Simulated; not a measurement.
**A Zn vacancy in zincblende ZnSe, 63 atoms, charge −1**

The calculation used an electronic-structure code, DFT, PBEsol, PAW, plane waves.

Command:

```sh
dft run in.yaml --threads 11 --pin off --max-ram 161500MiB --runs-dir r --events-out ev --progress --plain --backend cuda --devices 0, --max-vram 75GiB
```

The input less its lattice and atoms (starting moments on atoms near the defect: 3 μB in all):

```yaml
crystal:
  symmetry: { detect: false }
kpoints:
  mp_grid: { grid: [1, 1, 1], shift: [0.25, 0.25, 0.25] }
hamiltonian:
  xc: pbesol
total_charge: -1
magnetization:
  spin_polarized: true
scf:
  occupations: { method: fermi_dirac, width: 0.01 }
relax:
  f_tol: 0.03
  max_steps: 80
  escape_saddle: false
  adjacent_minimum: "off"
output:
  forces: true
  eigenvalues: true
  populations: true
  charged_corrections: { epsilon: 8.6 }
```

Start:

```
Zn Se
1.0
    11.26675    0.00000    0.00000
     0.00000   11.26675    0.00000
     0.00000    0.00000   11.26675
Zn Se
31 32
Cartesian
  0.0138 0.0006 0.0137
  11.2589 11.2394 5.6336
  11.2598 5.6574 11.2615
  0.0187 5.6648 5.6079
  5.6320 0.0155 11.2559
  5.6582 0.0053 5.6580
  5.6302 5.6461 11.2659
  2.8331 2.8167 11.2584
  2.8314 2.8089 5.6717
  2.8188 8.4631 0.0204
  2.8064 8.4629 5.6163
  8.4708 2.8456 11.2534
  8.4437 2.8110 5.6110
  8.4636 8.4968 0.0082
  8.4004 8.4527 5.6366
  2.8161 0.0281 2.8314
  2.7937 0.0145 8.4513
  2.7784 5.6451 2.8053
  2.8371 5.6073 8.4339
  8.4503 0.0182 2.8340
  8.4557 0.0052 8.4692
  8.4555 5.6141 2.8043
  8.4444 5.6421 8.4816
  0.0016 2.8499 2.8037
  11.2616 2.8227 8.4651
  11.2630 8.4598 2.8143
  11.2610 8.4569 8.4295
  5.6397 2.8381 2.8305
  5.6194 2.8114 8.4347
  5.6108 8.4567 2.8292
  5.6198 8.4296 8.4556
  1.3913 1.4194 1.4285
  1.3962 1.3880 7.0545
  1.4048 7.0807 1.3959
  1.3687 7.0475 6.9986
  7.0371 1.4164 1.4248
  7.0339 1.4155 7.0468
  7.0357 7.0398 1.4281
  7.0432 7.0289 7.0265
  4.2366 4.2501 1.3975
  4.2541 4.2389 7.0277
  4.1966 9.8273 1.4323
  4.2553 9.8610 7.0718
  9.8522 4.2304 1.4491
  9.8410 4.1960 7.0298
  9.8442 9.8699 1.4116
  9.8451 9.8689 7.0474
  4.2366 1.3920 4.2144
  4.2190 1.4288 9.8141
  4.2074 6.9868 4.2225
  4.2118 7.0372 9.8666
  9.8717 1.4026 4.2322
  9.8526 1.4274 9.8695
  9.8403 7.0355 4.2305
  9.8894 7.0336 9.8441
  1.4126 4.2498 4.2334
  1.4013 4.2268 9.8878
  1.4032 9.8714 4.2372
  1.4068 9.8736 9.8509
  7.0570 4.2129 4.1802
  7.0453 4.2255 9.8403
  7.0473 9.8090 4.1978
  7.0253 9.8462 9.8459
```

Steps:

```json
{"step": "start", "energy less the first (eV)": "0.000", "largest force component (eV/Å)": "0.554"}
{"step": "1", "energy less the first (eV)": "-0.424", "largest force component (eV/Å)": "0.253"}
{"step": "2", "energy less the first (eV)": "-0.482", "largest force component (eV/Å)": "0.052"}
{"step": "3", "energy less the first (eV)": "-0.485", "largest force component (eV/Å)": "0.020"}
```

A structure on the way, about -0.48 eV from the start:

```xyz
63
Lattice="11.2667 0.0000 0.0000 0.0000 11.2667 0.0000 0.0000 0.0000 11.2667" Properties=species:S:1:pos:R:3 pbc="T T T"
Zn    0.0077    0.0015    0.0045
Zn   11.2604   11.2589    5.6402
Zn   11.2642    5.6540   11.2517
Zn    0.0071    5.6474    5.6305
Zn    5.6508    0.0027   11.2632
Zn    5.6338    0.0066    5.6457
Zn    5.6301    5.6397    0.0075
Zn    2.8347    2.8368    0.0058
Zn    2.8728    2.8759    5.7090
Zn    2.8287    8.4466    0.0092
Zn    2.8697    8.4039    5.5847
Zn    8.4436    2.8319   11.2586
Zn    8.4107    2.8814    5.5970
Zn    8.4407    8.4596    0.0013
Zn    8.3530    8.3746    5.7077
Zn    2.8336    0.0201    2.8374
Zn    2.8162    0.0014    8.4446
Zn    2.8675    5.6963    2.8830
Zn    2.8791    5.5777    8.4043
Zn    8.4408    0.0132    2.8328
Zn    8.4453   11.2612    8.4455
Zn    8.4063    5.5932    2.8628
Zn    8.3606    5.7159    8.3804
Zn    0.0056    2.8404    2.8234
Zn   11.2554    2.8341    8.4404
Zn   11.2590    8.4413    2.8298
Zn   11.2548    8.4419    8.4379
Zn    5.6921    2.8802    2.8777
Zn    5.5779    2.8692    8.4030
Zn    5.5866    8.4155    2.8713
Zn    5.7002    8.3704    8.3684
Se    1.4101    1.4135    1.4099
Se    1.4035    1.4128    7.0394
Se    1.4080    7.0384    1.4142
Se    1.4244    7.0400    7.0435
Se    7.0374    1.4175    1.4108
Se    7.0429    1.4239    7.0433
Se    7.0389    7.0478    1.4193
Se    6.8903    6.8951    6.8946
Se    4.2257    4.2321    1.4281
Se    4.3153    4.3171    6.9569
Se    4.2263    9.8653    1.4117
Se    4.2242    9.8467    7.0421
Se    9.8559    4.2329    1.4052
Se    9.8418    4.2420    7.0448
Se    9.8532    9.8633    1.4111
Se    9.8383    9.8416    7.0264
Se    4.2287    1.4308    4.2355
Se    4.2237    1.4110    9.8560
Se    4.3102    6.9705    4.3064
Se    4.2237    7.0428    9.8471
Se    9.8563    1.4209    4.2278
Se    9.8551    1.4059    9.8571
Se    9.8387    7.0475    4.2302
Se    9.8345    7.0390    9.8443
Se    1.4216    4.2266    4.2323
Se    1.4110    4.2254    9.8532
Se    1.4124    9.8547    4.2233
Se    1.4009    9.8513    9.8563
Se    6.9694    4.3150    4.3074
Se    7.0352    4.2289    9.8450
Se    7.0389    9.8533    4.2297
Se    7.0256    9.8440    9.8388
```

End:

```xyz
63
Lattice="11.2667 0.0000 0.0000 0.0000 11.2667 0.0000 0.0000 0.0000 11.2667" Properties=species:S:1:pos:R:3 pbc="T T T"
Zn    0.0052    0.0048    0.0041
Zn   11.2614   11.2638    5.6409
Zn   11.2637    5.6493   11.2586
Zn    0.0026    5.6416    5.6336
Zn    5.6446    0.0006   11.2628
Zn    5.6327    0.0057    5.6388
Zn    5.6318    5.6392    0.0045
Zn    2.8324    2.8373    0.0099
Zn    2.8708    2.8757    5.7063
Zn    2.8294    8.4453    0.0010
Zn    2.8706    8.4068    5.5872
Zn    8.4397    2.8340   11.2611
Zn    8.4060    2.8796    5.5925
Zn    8.4412    8.4517   11.2667
Zn    8.3641    8.3761    5.7141
Zn    2.8327    0.0169    2.8360
Zn    2.8234   11.2663    8.4445
Zn    2.8688    5.7000    2.8776
Zn    2.8739    5.5825    8.4056
Zn    8.4398    0.0059    2.8332
Zn    8.4428   11.2666    8.4440
Zn    8.4044    5.5905    2.8683
Zn    8.3655    5.7199    8.3770
Zn    0.0073    2.8392    2.8305
Zn   11.2576    2.8343    8.4408
Zn   11.2589    8.4434    2.8312
Zn   11.2598    8.4446    8.4401
Zn    5.6940    2.8769    2.8743
Zn    5.5791    2.8739    8.4041
Zn    5.5836    8.4104    2.8708
Zn    5.7085    8.3737    8.3713
Se    1.4093    1.4145    1.4114
Se    1.4050    1.4115    7.0392
Se    1.4074    7.0410    1.4112
Se    1.4216    7.0422    7.0426
Se    7.0365    1.4148    1.4100
Se    7.0397    1.4251    7.0411
Se    7.0389    7.0453    1.4199
Se    6.8938    6.9003    6.8977
Se    4.2257    4.2326    1.4280
Se    4.3107    4.3138    6.9622
Se    4.2246    9.8616    1.4113
Se    4.2265    9.8464    7.0418
Se    9.8540    4.2308    1.4080
Se    9.8403    4.2397    7.0438
Se    9.8530    9.8614    1.4101
Se    9.8403    9.8453    7.0280
Se    4.2270    1.4310    4.2327
Se    4.2230    1.4138    9.8556
Se    4.3068    6.9717    4.3059
Se    4.2274    7.0432    9.8428
Se    9.8536    1.4189    4.2278
Se    9.8537    1.4094    9.8560
Se    9.8387    7.0447    4.2316
Se    9.8393    7.0359    9.8437
Se    1.4240    4.2301    4.2314
Se    1.4096    4.2280    9.8539
Se    1.4110    9.8570    4.2247
Se    1.4043    9.8539    9.8552
Se    6.9684    4.3102    4.3048
Se    7.0353    4.2335    9.8423
Se    7.0378    9.8477    4.2305
Se    7.0278    9.8454    9.8408
```

Self-consistency was reached.

Time: 37 s of wall time on one NVIDIA H100 with 11 processor threads, on a host shared with other runs; peak host memory 1.7 GiB.

Q: How much energy did the relaxation gain, and which atom moved most?

A: 0.49 eV in 3 steps, from a start with small random displacements; atom 39 (Se) moved 0.24 Å, the median atom 0.03 Å (drift of the whole cell removed).

The moment started at 3 μB and ended at 1.0 μB; no other spin state is shown. The one k point has no symmetry partners, which can distort the end along one axis.
